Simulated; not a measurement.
**Is this TiH4 stable against decomposition?**

Level of theory: DFT PBE, scalar-relativistic, plane waves, PAW. Settings: cutoff 420 eV, Γ-centred meshes spaced at most about 0.3 Å⁻¹, and about 0.25 Å⁻¹ or finer for metals (2π included), Gaussian smearing. No spin polarisation.

Energies over the elements count from the elements' standard structures at the same level (H₂ as a molecule), with no fitted energy shifts.

Temperature and zero-point effects are left out. With hydrogen, zero-point motion can shift formation energies by some tens of meV/atom.

The competitors are the elements and 4 reference phases of this chemical system (from databases or known types: Ti4H5, Ti4H7, TiH, TiH2), relaxed at the same level; other known phases may be missing.

The candidate was reached from: random cell.

```yaml
crystal:
  lattice:
    - [0.00000, 3.51221, 3.51221]
    - [3.51221, 0.00000, 3.51221]
    - [3.51221, 3.51221, 0.00000]
  atoms:
    - { symbol: Ti, position: [0.25000, 0.25000, 0.25000] }
    - { symbol: Ti, position: [0.75000, 0.75000, 0.75000] }
    - { symbol: H, position: [0.60500, 0.60500, 0.60500] }
    - { symbol: H, position: [0.60500, 0.60500, 0.18501] }
    - { symbol: H, position: [0.60500, 0.18501, 0.60500] }
    - { symbol: H, position: [0.18501, 0.60500, 0.60500] }
    - { symbol: H, position: [0.39500, 0.39500, 0.81499] }
    - { symbol: H, position: [0.39500, 0.39500, 0.39500] }
    - { symbol: H, position: [0.39500, 0.81499, 0.39500] }
    - { symbol: H, position: [0.81499, 0.39500, 0.39500] }
```

Task: Into what would it decompose?

Result: Its formation energy is 0.718 eV/atom. The lowest competing mixture at this composition is this:

| phase | space group | source | share of atoms | ΔE_f (eV/atom) |
| --- | --- | --- | --- | --- |
| H₂ gas | - | element | 0.4000 | 0.000 |
| TiH2 | I4/mmm (No. 139) | Materials Project | 0.6000 | -0.494 |

The mixture lies at -0.296 eV/atom, and the candidate lies 1.01 eV/atom above it. The candidate matches no cell in the subsets of the Crystallography Open Database and the Materials Project at hand. Such a cell could exist only far from equilibrium.
